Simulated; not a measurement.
A: BP (zinc blende), a = 4.537 Å, b = 4.537 Å, c = 4.537 Å, α = 90.00°, β = 90.00°, γ = 90.00°
B: NaNbO3 (cubic perovskite), a = b = c = 3.948 Å, α = β = γ = 90.00°
C: InP (zinc blende), a = b = c = 5.9068 Å, α = β = γ = 90.00°

Scan: energy over volume and axial ratio (atoms clamped). One method and one kind of scan serve all of them; meshes and ranges differ. All were relaxed with their symmetry unable to fall. NaNbO3 is run without spin polarisation. This is a high-temperature form of NaNbO3.

### Question
Rank these by shear modulus C′ = (C11 − C12)/2 (fitted) (highest first), as r2SCAN (plane waves to 500 eV, PAW, scalar-relativistic) gives it.

### Answer
B (183 GPa), A (144 GPa), C (22 GPa)

(A scan under strain: stresses follow from slopes of the energy per volume, elastic moduli from its curvatures.)
